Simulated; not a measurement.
BeSnN2 in space group R-3m (No. 166; Be on 3a, Sn on 3b, N on 6c) at seven volumes, DFT-LDA with PAW potentials, shape and atoms relaxed at each. One row is withheld.

```tsv
V (Å³/atom)	P (GPa)
8.526	24.07
8.808	14.74
9.089	6.79
9.370	0.02
9.651	-5.75
9.932	?
10.213	-14.84
```

**Question.** Fit the shown pressures and predict the withheld one.

**Answer.** Third-order Birch–Murnaghan: P = (3/2)B₀(x^(7/2) − x^(5/2))[1 + (3/4)(B′ − 4)(x − 1)] with x = (V₀/V)^(2/3). Least squares on the six rows gives V₀ = 9.371 Å³/atom, B₀ = 207.7 GPa, B′ = 4.31. At V = 9.932, x = 0.9620 and P = -10.66 GPa. The run itself gave -10.66 GPa.

The start of the workflow was typed in or built on a structure type; neither database checked (COD, Materials Project) lists it. Whether it is the stable phase at ambient conditions was not checked. Symmetry was held in the LDA relaxation. At this level the phase is dynamically unstable (imaginary phonons). Scalar-relativistic: spin–orbit coupling is off unless named, which matters more the heavier the elements.

Potentials: the later of the program's two PAW sets.
